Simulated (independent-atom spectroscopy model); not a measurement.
Calculated thin-foil intensities (RBEB ionisation, xraylib yields and rates) for an ideal detector. Only a fixed set of main lines is modelled (Kα, Kβ; from Sc Lℓ, Lη, Lα, Lβ1-4,6,15, Lγ1-3; from Gd Mα and Mβ, which are rough), and Siegbahn partners within 80 eV are merged at their weighted mean. Lines under 0.5 % are left out. Conditions: 120 keV beam, spectrum up to 20 keV.

Question: Which composition gives this spectrum?

```csv
energy (keV),relative intensity
1.582,100.0
1.633,27.8
2.503,2.2
2.660,0.66
2.838,59.4
2.905,1.1
2.990,22.0
3.062,5.1
3.172,4.8
3.286,28.7
3.329,1.8
3.487,11.2
3.553,0.89
3.559,2.9
3.714,3.2
3.922,1.3
4.160,0.56
6.753,2.3
7.650,51.0
7.857,0.59
8.607,4.2
8.709,21.8
8.738,0.54
8.847,5.5
9.048,8.8
10.144,3.9
10.490,2.4
```

In this model the signal per atom, relative to the largest, is 1.00 for the peak at 1.582, 0.594 for the peak at 2.838, 0.574 for the peak at 3.286.

A. Lu₅In₄Pd₂
B. Lu₂InPd₂
C. LuInPd
D. Lu₂In₂Pd

Answer: B. Assignments: 1.582 Lu Mα1,2, 1.633 Lu Mβ, 2.503 Pd Lℓ, 2.660 Pd Lη, 2.838 Pd Lα1,2, 2.905 In Lℓ, 2.990 Pd Lβ1, 3.062 Pd Lβ3,4, 3.172 Pd Lβ2,15, 3.286 In Lα1,2, 3.329 Pd Lγ1, 3.487 In Lβ1, 3.553 Pd Lγ2,3, 3.559 In Lβ3,4, 3.714 In Lβ2,15, 3.922 In Lγ1, 4.160 In Lγ2,3, 6.753 Lu Lℓ, 7.650 Lu Lα1,2, 7.857 Lu Lη, 8.607 Lu Lβ4, 8.709 Lu Lβ1, 8.738 Lu Lβ6, 8.847 Lu Lβ3, 9.048 Lu Lβ2,15, 10.144 Lu Lγ1, 10.490 Lu Lγ2,3. Intensity over signal per atom gives Lu 100.0/1.00 ≈ 100, Pd 59.4/0.594 ≈ 100, In 28.7/0.574 ≈ 50, in the ratio 2 : 2 : 1.
